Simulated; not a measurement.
A starting guess for Te:

```xyz
1
Lattice="3.1647 0.0000 0.0000 0.0000 3.1647 0.0000 0.0000 0.0000 3.1647" Properties=species:S:1:pos:R:3 pbc="T T T"
Te     0.0000     0.0000     0.0000
```

### Question
What pressure does the unnamed program at the r²SCAN level (PAW) find here?

### Answer
1.8 GPa.

### Question
Cell and atoms are relaxed under the start's symmetry. What changes?

### Answer
The volume grows by 3.1 % and the energy changes by -5 meV/atom; space group Pm-3m. Structure at the end of this first relaxation, on a coarse k-mesh:
```xyz
1
Lattice="3.1969 0.0000 0.0000 0.0000 3.1969 0.0000 0.0000 0.0000 3.1969" Properties=species:S:1:pos:R:3 pbc="T T T"
Te     0.0000     0.0000     0.0000
```

A made-up cell: these elements were put on the sites of a structure type; neither database checked (COD, Materials Project) lists it. It is not the phase usual at ambient conditions (space group No. 152). The r²SCAN relaxation kept the symmetry of its start; whether a distortion lowers the energy is not shown. Spin–orbit coupling is left out wherever it is not named.

Potentials: the later of the program's two PAW sets.
